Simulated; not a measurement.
**Zr: computed property card**

Zr:
```xyz
3
Lattice="4.9715 0.0000 0.0000 -2.4857 4.3054 0.0000 0.0000 0.0000 3.1083" Properties=species:S:1:pos:R:3 pbc="T T T"
Zr     0.0000     0.0000     1.5542
Zr     0.0000     2.8703     0.0000
Zr     2.4857     1.4351     0.0000
```

Space group P6/mmm (No. 191); conventional cell a = b = 4.971 Å, c = 3.108 Å, α = β = 90.00°, γ = 120.00°.

Method: PBE+D3(BJ) (plane waves, PAW). Structure relaxed to zero pressure with the same functional. Other levels are named where they apply.

### Cell and energy

| Item | Value |
|---|---|
| Volume per atom | 22.18 Å³ |
| Density | 6.83 g/cm³ |

### Electronic structure

| Property | Value |
|---|---|
| Electronic character | metallic (no gap) |
| Density of states at the Fermi level | 0.90 states/eV per atom (mean over ±0.08 eV) |

### Mechanics

| Item | Result |
|---|---|
| Bulk modulus (Birch–Murnaghan fit) | 101 GPa |
| Pressure derivative B′ | 3.5 |
| Elastic constants (relaxed ions, GPa) | C11 = 175, C12 = 79.3, C13 = 48.4, C33 = 209, C44 = 33.3 |
| Mechanical stability | stable (all eigenvalues of C positive) |
| Hill bulk and shear moduli | 101 and 46.0 GPa |
| Young's modulus | 120 GPa |
| Poisson's ratio | 0.30 |
| Debye temperature from the elastic constants | 307 K |

This is a known high-pressure phase of the composition, computed here at zero pressure and temperature. The cell was relaxed with PBE+D3(BJ) under the symmetry of its start; whether a distortion lowers the energy is not shown. No spin polarisation was allowed. The pairwise dispersion correction was not fitted to metals. As this level gives no gap, shear constants depend on the k-mesh and smearing (Fermi–Dirac, 0.1 eV here). Axis ratios of metals converge slowly with the k-mesh, so a and c are less sure than the volume. Scalar-relativistic: spin–orbit coupling is off unless named, which matters more the heavier the elements.

Potentials: the later of the program's two PAW sets.
